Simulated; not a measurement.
Ga:
```xyz
4
Lattice="3.7961 -2.2929 0.0000 3.7961 2.2929 0.0000 0.0000 0.0000 4.5128" Properties=species:S:1:pos:R:3 pbc="T T T"
Ga     5.0301    -1.5140     1.1282
Ga     2.5621     1.5140     3.3846
Ga     5.0301     1.5140     3.3846
Ga     2.5621    -1.5140     1.1282
```

Relaxed with DFT-r²SCAN+D4 with PAW potentials. Indices refer to the conventional cell of Cmcm, a = 7.5922 Å, b = 4.5858 Å, c = 4.5128 Å, α = 90.00°, β = 90.00°, γ = 90.00°.

Simulate the powder diffraction pattern (Cu Kα, λ = 1.54184 Å; lines above 1 %) up to 2θ = 90°.

Simulated powder pattern, Cu Kα, λ = 1.54184 Å (kinematic, ideal powder, no thermal factors, no anomalous dispersion; the 30 strongest lines at most, above 1 %, up to 2θ = 90°):

| 2θ (°) | d (Å) | I/Imax (%) | hkl |
|---|---|---|---|
| 22.65 | 3.925 | 27 | (110) |
| 23.43 | 3.796 | 40 | (200) |
| 30.18 | 2.962 | 86 | (111) |
| 39.29 | 2.293 | 14 | (020) |
| 39.96 | 2.256 | 48 | (002) |
| 40.72 | 2.216 | 21 | (310) |
| 44.31 | 2.044 | 51 | (021) |
| 45.61 | 1.989 | 100 | (311) |
| 46.26 | 1.963 | 3.7 | (220) |
| 46.42 | 1.956 | 7.9 | (112) |
| 46.84 | 1.940 | 13 | (202) |
| 47.93 | 1.898 | 9.7 | (400) |
| 50.72 | 1.800 | 14 | (221) |
| 57.29 | 1.608 | 9.3 | (022) |
| 58.37 | 1.581 | 14 | (312) |
| 61.92 | 1.499 | 6.9 | (130) |
| 64.11 | 1.453 | 7.9 | (402) |
| 66.57 | 1.405 | 8.5 | (113) |
| 67.32 | 1.391 | 9.6 | (421) |
| 68.31 | 1.373 | 4.2 | (511) |
| 72.20 | 1.308 | 16 | (330) |
| 75.07 | 1.265 | 6.8 | (600) |
| 75.60 | 1.258 | 9.8 | (023) |
| 76.28 | 1.248 | 7.3 | (132) |
| 76.55 | 1.245 | 20 | (313) |
| 80.44 | 1.194 | 3.4 | (223) |
| 85.86 | 1.132 | 19 | (332) |
| 86.21 | 1.128 | 4.8 | (004) |
| 87.86 | 1.111 | 7.6 | (041) |
| 88.61 | 1.104 | 8.9 | (602) |

The workflow started from a Materials Project entry (that database holds measured and hypothetical structures alike); the Crystallography Open Database files this formula in space group No. 63, but the cells were not matched. It is not the phase usual at ambient conditions (space group No. 64). The cell keeps a stress of up to 0.2 GPa. Symmetry was held in the r²SCAN+D4 relaxation; its stability against distortions is not shown here. The pairwise dispersion correction was not fitted to metals. Axis ratios of metals converge slowly with the k-mesh, so a and c are less sure than the volume.

Potentials: the later of the program's two PAW sets.
